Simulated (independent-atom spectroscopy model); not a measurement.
X-ray reflectivity of InP / GaAs / MoS₂ / SiO₂

Calculated: specular X-ray reflectivity by Parratt recursion with Névot-Croce roughness and Henke factors; no beam divergence or background; θ is the grazing angle of incidence, not 2θ. Photon energy 8047.8 eV; layers from the top.

```csv
layer,density (g/cm³),thickness (nm),roughness of its top (nm)
InP,4.52,27.3,0.79
GaAs,5.19,24.2,0.57
MoS₂,4.84,16.9,0.17
SiO₂,2.2,substrate,0.58
```

```tsv
θ (°)	log₁₀ R
0.06	-0.02
0.07	-0.02
0.08	-0.02
0.09	-0.02
0.1	-0.03
0.11	-0.03
0.12	-0.03
0.13	-0.04
0.14	-0.04
0.15	-0.04
0.16	-0.05
0.17	-0.05
0.18	-0.06
0.19	-0.06
0.2	-0.07
0.21	-0.08
0.22	-0.09
0.23	-0.10
0.24	-0.11
0.25	-0.12
0.26	-0.15
0.27	-0.18
0.28	-0.23
0.29	-0.35
0.3	-0.64
0.31	-0.66
0.32	-0.70
0.33	-0.94
0.34	-0.85
0.35	-1.13
0.36	-1.55
0.37	-1.28
0.38	-1.31
0.39	-1.67
0.4	-1.65
0.41	-1.37
0.42	-1.36
0.43	-1.64
0.44	-2.05
0.45	-1.87
0.46	-1.66
0.47	-1.73
0.48	-2.12
0.49	-2.68
0.5	-2.20
0.51	-1.91
0.52	-1.92
0.53	-2.17
0.54	-2.55
0.55	-2.40
0.56	-2.12
0.57	-2.06
0.58	-2.23
0.59	-2.67
0.6	-3.03
0.61	-2.62
0.62	-2.39
0.63	-2.44
0.64	-2.75
0.65	-3.31
```

The reflectivity stays below one half from 0.29° on. Away from its ends the grid shows 7 minima deeper than 0.02 in log₁₀ R, and log₁₀ R is -3.3 at 0.65°.
